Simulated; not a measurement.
# Ba2FeWO6, relaxation

The input file (plane waves):

```yaml
crystal:
  lattice:
    - [-3.041478, 2.920349, 4.313053]
    - [2.849051, -2.986322, 4.223489]
    - [3.054951, 2.999795, -4.35978]
  atoms:
    - { symbol: W, position: [0.002731, 0.997048, 0.00029] }
    - { symbol: Fe, position: [0.49753, 0.497728, 0.008683] }
    - { symbol: Ba, position: [0.752893, 0.245325, 0.495542] }
    - { symbol: Ba, position: [0.235186, 0.749689, 0.499971] }
    - { symbol: O, position: [0.238782, 0.235355, 0.476437] }
    - { symbol: O, position: [0.23482, 0.757566, 0.99525] }
    - { symbol: O, position: [0.759312, 0.761945, 0.522698] }
    - { symbol: O, position: [0.763206, 0.232822, 0.999935] }
    - { symbol: O, position: [0.239603, 0.240159, 0.002907] }
    - { symbol: O, position: [0.753626, 0.771111, 0.991553] }
kpoints:
  mp_grid: { grid: [4, 4, 4], shift: [0.5, 0.5, 0.0] }
magnetization:
  spin_polarized: true
scf:
  occupations: { method: fermi_dirac }
  lower_state_search: "off"
hamiltonian:
  pseudopotentials: { kind: paw }
  xc: pbe
basis:
  ecutwfc: 420
  fft_grid_basis: typed
relax:
  max_steps: 40
  cell: { p_target: 5.0 }
  f_tol: 0.03
output:
  forces: true
  stress: true
  eigenvalues: true
  populations: true
  elf: true
  write_potential: true
  volumetric_format: npy
  dos:
    e_range: [-12, 8]
    de: 0.05
    projected: { site_lists: { Ba: [Ba], Fe: [Fe], O: [O], W: [W] } }
  bader: false
checkpoint:
  read: saved_state
```

The command:

```bash
dft run input.yaml --threads 2 --pin off --max-ram 4096MiB --backend cpu --events-out ev --progress --plain --runs-dir out
```

Origin of the cell: a strained cell with displaced atoms, so it need not be a known compound.

The smearing width isn't typed, so it takes its default of 0.1 eV.

The saved state is a converged single point of the same cell, with its larger moments on Fe2 up.

Steps («new basis» is an SCF on plane waves selected anew at the same cell):

```csv
step,ΔH (meV/atom),max force component (eV/Å),P (GPa),volume (Å³),SCF iterations,step was
1,0.0,0.794,-10.66,149.10,10,accepted
2,-102.9,0.511,3.17,134.51,12,accepted
3,-104.4,0.673,6.56,131.10,9,accepted
4,-111.8,0.011,4.94,131.70,9,accepted
5,-111.9,0.006,5.01,131.63,6,accepted
6,-111.9,0.007,5.00,131.64,8,accepted
7,-109.0,0.008,4.58,131.64,10,new basis
8,-109.2,0.005,5.02,131.26,5,accepted
9,-109.1,0.005,5.01,131.26,8,new basis
```

The starting structure.

Space group P1 (No. 1); the run's cell has a = 6.032 Å, b = 5.905 Å, c = 6.111 Å, α = 121.15°, β = 121.64°, γ = 88.67°. Shortest distances: O–W 1.97 Å, Fe–O 2.15 Å, O–O 2.70 Å, Ba–O 2.90 Å, Ba–Fe 3.55 Å, Ba–W 3.57 Å.

After:

Space group I4/mmm (No. 139); the run's cell has a = 5.703 Å, b = 5.703 Å, c = 5.708 Å, α = 120.03°, β = 120.03°, γ = 89.89°. Shortest distances: O–W 1.94 Å, Fe–O 2.08 Å, O–O 2.75 Å, Ba–O 2.85 Å, Ba–W 3.49 Å, Ba–Fe 3.49 Å.

```
CELL_PARAMETERS angstrom
-2.84839 2.84853 4.03644
2.84862 -2.84853 4.03629
2.85404 2.85416 -4.03643
ATOMIC_POSITIONS crystal
W 0.99777 0.99888 0.99933
Fe 0.49775 0.49887 0.99933
Ba 0.74776 0.24886 0.49932
Ba 0.24777 0.74888 0.49934
O 0.23862 0.23968 0.48101
O 0.23902 0.75753 0.99929
O 0.75693 0.75807 0.51764
O 0.75653 0.24022 0.99935
O 0.23868 0.23972 0.99935
O 0.75687 0.75802 0.99930
```

```
Enthalpy lowered by                                     : 109.1 meV/atom
Volume change                                           : -11.96 %
Final pressure                                          : 5.01 GPa
Relaxation steps listed                                 : 9
Gap on the mesh                                         : none (metal)
Site moments at the end (small spheres, which read low) : Fe2 +3.5 μB
Total moment                                            : 4.00 μB
```

Caveats: no spin-orbit coupling, though heavy elements are present; the k mesh is coarse if the cell is a metal; the magnetic state was chosen at the start cell and may not be the lowest after relaxing.

The run took 420 s of wall time on 2 CPU thread(s) of a shared host, from a saved density.
